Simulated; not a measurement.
# LiAc3

The computed numbers are results of PBE, scalar-relativistic (no spin polarisation) in a plane-wave PAW code at 600 eV, Γ-centred 6×6×6 mesh, 0.05 eV Gaussian smearing. The datasets are the program's generated set soft_2.

```
Ac Li
1.0
     5.45104    0.00000    0.00000
     0.00000    5.45104    0.00000
     0.00000    0.00000    5.45104
Ac Li
3 1
Direct
  0.50000 0.00000 0.50000
  0.00000 0.50000 0.50000
  0.50000 0.50000 0.00000
  0.00000 0.00000 0.00000
```

The chain of runs began from a structure of the Materials Project database, expanded in volume; all values here are this work's own. Such entries can be computed or ordered models and not known phases.

The cell is relaxed to zero pressure at this level.

Path: Γ–X–M–Γ–R–X | R–M, with Γ = (0.000, 0.000, 0.000), X = (0.000, 0.500, 0.000), M = (0.500, 0.500, 0.000), R = (0.500, 0.500, 0.500) in reciprocal vectors of the calculation's cell.

Task: Is it a metal or an insulator, and if it has a gap, where are the band edges on this path?

Result: A metal: bands cross the Fermi level.

Bands as a text map, energy in eV from the Fermi level (dashes), each leg drawn with the same width:
```
  2.86 | *    * **  **** **** *** ***** *** ******  *
  2.57 |  * * ***   *** **       *     *  **     ****
  2.29 |*  *   *     * **   **      *  *** ***   **  
  2.00 | *****   ****  **  ** **  ** **  **   * **   
  1.71 |   ******  *** * ***  *   ** **   ** ***  *  
  1.43 |     **********   **    * ******  **** ******
  1.14 |         *     * **    * * * *****    ** *   
  0.86 |       ****  ** *       * **  ******   ** ***
  0.57 |      *   ***  ***       *    ***       **   
  0.29 |     * *   ***** *      * *     ****      ***
  0.00 |----***-***--******------------*-**-------***
 -0.29 |   ****** **********   * *     ** **      ***
 -0.57 |****      ******   *******       *       *  *
 -0.86 |****   ***      *******   *   * ****    *  * 
 -1.14 |    ***     **** *       *     *       ******
 -1.43 |     ********  *  *     * ****************   
 -1.71 |   **      *       *   *  ** ****     **     
 -2.00 |***       *     *   ***     *    *  **       
 -2.29 |       ***               *        **         
 -2.57 |      *          *                           
 -2.86 |     *                  *                    
 -3.14 |    *             *                          
 -3.43 |   *               *   *                     
 -3.71 |***                 ***                      
 -4.00 |                                             
 -4.29 |                                             
 -4.57 |                                             
 -4.86 |                                             
        Γ      X      M      Γ      R      XR       M
```

No spin–orbit coupling, a notable omission for heavy elements.

Timing: the PBE single point behind this (4 atoms in its input) took 2 min on 2 threads (processor not recorded). The program was a development build.
